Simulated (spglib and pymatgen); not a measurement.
**Al3V structure problem**

This cell was written in a non-standard basis with a shifted origin.

```
Al3V
1.0
    1.87071     1.87071     4.11899
    0.00000    -3.74142     8.23798
    1.87071    -1.87071    -4.11899
Al V
6 2
Cartesian
  2.67639  -2.92111   9.55828
  0.80568  -1.05040   5.43929
  0.80568  -2.92111   3.37980
  2.67639  -1.05040   3.37980
  2.67639  -1.05040  -0.73919
  0.80568  -2.92111   7.49879
  2.67639  -2.92111   5.43929
  0.80568  -1.05040   1.32030
```

**Question.** What is the symmetry of this crystal? Give space group, standard cell and sites.

**Answer.** Tetragonal, point group 4/mmm, Pearson symbol tI8; the primitive cell holds 4 atoms. Sites, in one of the equivalent choices of origin:

Space group I4/mmm (No. 139); a = 3.7414 Å, b = 3.7414 Å, c = 8.2380 Å, α = 90.00°, β = 90.00°, γ = 90.00°

```json
[
 {"atom": "Al", "site": "2b", "symmetry": "4/mmm", "x": "0.0000", "y": "0.0000", "z": "0.5000"},
 {"atom": "Al", "site": "4d", "symmetry": "-4m2", "x": "0.0000", "y": "0.5000", "z": "0.2500"},
 {"atom": "V", "site": "2a", "symmetry": "4/mmm", "x": "0.0000", "y": "0.0000", "z": "0.0000"}
]
```

Structure: Materials Project mp-2554, relaxed with DFT. (spglib and pymatgen; tolerance 0.01 Å.)
